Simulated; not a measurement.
A plane-wave DFT run (scalar-relativistic PAW potentials unless the input names others): input and command.

```yaml
crystal:
  lattice:
    - [-2.8649175532, 2.8649175532, 3.7256875126]
    - [2.8649175532, -2.8649175532, 3.7256875126]
    - [2.8649175532, 2.8649175532, -3.7256875126]
  atoms:
    - { symbol: Sr, position: [0.75, 0.25, 0.5] }
    - { symbol: Sr, position: [0.25, 0.75, 0.5] }
    - { symbol: Cl, position: [0.0, 0.0, 0.0] }
basis:
  ecutwfc: 420
kpoints:
  mp_grid: { grid: [0, 12, 12] }
hamiltonian:
  xc: pbe
scf:
  occupations: { method: gaussian, width: 0.1 }
  max_iter: 75
output:
  forces: true
  eigenvalues: true
  stress: true
```

```bash
dft run input.yaml --threads 1 --pin off --max-ram 2560MiB --backend cpu --events-out ev --progress --plain --runs-dir out
```

Will this input run?

The program refuses it, because of a mesh with a zero (kpoints.mp_grid.grid: [12, 12, 12] → [0, 12, 12]). With the sound run's settings it is accepted.

Abridged log:
```
Error: invalid value for `kpoints.mp_grid.grid`: each dimension must be in 1..=255
```